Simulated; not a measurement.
Task: Band gap from PBE minus that from r²SCAN+D4 (eV), each on its own relaxed cell (plane waves, PAW; no spin–orbit coupling, no Hubbard U), over 24 phases of the class «halides»: what sign and size do you expect?

Result: Mean -0.39 eV, median -0.36 eV, mean absolute 0.40 eV; eight in ten lie between -0.85 and 0.01 eV, and 12 % are above zero.

The phases are those computed here (of each formula those with measured values and the lowest at some level), not a balanced benchmark, and neither functional is the truth. Pairs that end in unlike spin orders or unlike minima (c/a over 6 % apart, 30 % for weakly bound crystals), magnets with 4f shells, solids of gases and phases set aside for tests are left out.

Any phases with moments are in the orders computed and without U. Weakly bound layers, chains and molecules are not left out, nor are phases that relaxed far from the usual cell at some level.

All cells were relaxed under the symmetry of their starts (and spin orders); stability against distortions was not tested throughout. Scalar-relativistic: spin–orbit coupling is off unless named, which matters more the heavier the elements.

Potentials: the later of the program's two PAW sets.

The program is a plane-wave DFT code.
